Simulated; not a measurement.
An input (plane waves, PAW) for zincblende-structured AcSb that has something wrong with it:

```yaml
crystal:
  lattice:
    - [0.0, 3.7124103025, 3.7124103025]
    - [3.7124103025, 0.0, 3.7124103025]
    - [3.7124103025, 3.7124103025, 0.0]
  atoms:
    - { symbol: Ac, position: [0.0, 0.0, 0.0] }
    - { symbol: Sb, position: [0.25, 0.25, 0.25] }
basis:
  ecutwfc: 600
  ecutrho_ratio: 5
kpoints:
  mp_grid: { grid: [1, 1, 1] }
hamiltonian:
  xc: pbesol
scf:
  occupations: { method: gaussian, width: 0.05 }
  max_iter: 75
output:
  forces: true
  stress: true
```

Launched as:
```sh
dft run input.yaml --threads 4 --pin off --max-ram 4096MiB --backend cpu --events-out ev --progress --plain --runs-dir out
```

What the program printed:

```
SCF iter   1: F=—  HF=-22269.919256 eV  |F-HF|=—  |Δ(HF+E_count)|=         —  Δρ=4.16e-2  dr2=3.20e0
SCF iter   2: F=—  HF=-22268.987131 eV  |F-HF|=—  |Δ(HF+E_count)|=   9.32e-1  Δρ=1.53e-2  dr2=4.97e-1
SCF iter   3: F=—  HF=-22268.939242 eV  |F-HF|=—  |Δ(HF+E_count)|=   4.79e-2  Δρ=7.13e-3  dr2=6.54e-2
SCF iter   4: F=—  HF=-22268.967531 eV  |F-HF|=—  |Δ(HF+E_count)|=   2.83e-2  Δρ=1.99e-3  dr2=2.59e-3
SCF iter   5: F=—  HF=-22268.970706 eV  |F-HF|=—  |Δ(HF+E_count)|=   3.17e-3  Δρ=3.05e-4  dr2=1.36e-4
SCF iter   6: F=—  HF=-22268.970705 eV  |F-HF|=—  |Δ(HF+E_count)|=   1.28e-6  Δρ=8.14e-5  dr2=9.76e-6
SCF iter   7: F=—  HF=-22268.970707 eV  |F-HF|=—  |Δ(HF+E_count)|=   2.15e-6  Δρ=1.69e-5  dr2=7.04e-7
SCF iter   8: F=-22268.970707 eV  HF=-22268.970707 eV  |F-HF|=4.58e-10  |Δ(HF+E_count)|=   1.40e-7  Δρ=2.16e-6  dr2=3.12e-9
```

```
SCF 1 converged in 8 iterations: F = -22268.970707 eV  dr2 = 3.12e-9
SCF converged after 8 iterations
Free energy (F): -22268.970707 eV
E sigma→0 (E₀):  -22268.970707 eV
Fermi energy:    7.090194 eV
--- Forces (eV/Å), atoms counted from 1 ---
  atom   1  Ac     0.00000000     0.00000000     0.00000000
  atom   2  Sb     0.00000000     0.00000000     0.00000000
--- Stress (GPa, compression-positive) ---
       -7.323277       0.000000       0.000000
        0.000000      -7.323277       0.000000
        0.000000       0.000000      -7.323277
  P = ⅓ Tr σ = -7.3233 GPa (-73.233 kbar)
```

Q: What is wrong with it?

A: One k-point for a small cell. Against the sound input: kpoints.mp_grid.grid: [6, 6, 6] → [1, 1, 1] (the cap on iterations is only a precaution).

The run converged all the same; its pressure of -7 GPa shows the fault against the sound run's. Its energy lies -636 meV/atom from the sound one. Cost: 0.43 s on 4 threads of AMD EPYC 9R45 96-Core Processor (Zen 5) (shared host), peak memory 0.55 GiB. The run before the change (PBEsol, 600 eV, 6×6×6 mesh) gave:

| run | P (GPa) | gap on the mesh (eV) | cell moment (μB) | largest force component (eV/Å) |
| --- | --- | --- | --- | --- |
| sound | 0.0 | 1.27 | – | 0.000 |
| spoiled | -7.3 | 2.52 | – | 0.000 |

This is a trial structure made by placing the elements on a prototype's sites, so it needn't be the stable form.

Of that run: Kohn–Sham gaps of semilocal functionals lie under measured ones, often by a third or more.
